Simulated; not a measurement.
CdSe:
```
CELL_PARAMETERS angstrom
      0.00000     2.81381     2.81381
      2.81381     0.00000     2.81381
      2.81381     2.81381     0.00000
ATOMIC_POSITIONS crystal
  Se 0.00000 0.00000 0.00000
  Cd 0.50000 0.50000 0.50000
```

Relaxed with PBEsol. Special points in fractions of this cell's reciprocal vectors: Γ (0.000, 0.000, 0.000); X (0.500, 0.000, 0.500); U (0.625, 0.250, 0.625); K (0.375, 0.375, 0.750); L (0.500, 0.500, 0.500); W (0.500, 0.250, 0.750).

Question: List the band energies nearest the Fermi level at these points for DFT-PBEsol with PAW potentials.

Answer: In eV from the Fermi level; about four levels below and three above (degenerate sets whole), none deeper than 8.9 eV; … stands for higher levels left out; points with the same levels are listed once.

```tsv
k	below	above
Γ	-8.00 -8.00 -8.00 -0.74 -0.74 -0.74	0.21 …
X	-4.54 -2.32 -2.32 -0.55	5.27 10.00 …
U	-7.44 -3.95 -3.92 -1.57	1.44 6.20 8.30
L	-7.83 -7.83 -5.29 -0.04 -0.04	2.84 5.16 5.16
W	-7.36 -3.50 -3.50 -3.30	3.07 5.85 …
```

Space group Fm-3m (rock salt). This is a known high-pressure phase of the composition, computed here at zero pressure and temperature. The PBEsol relaxation kept the symmetry of its start; of distortions, only those at the zone centre were tested. Scalar-relativistic: spin–orbit coupling is off unless named, which matters more the heavier the elements.

Potentials: the later of the program's two PAW sets.
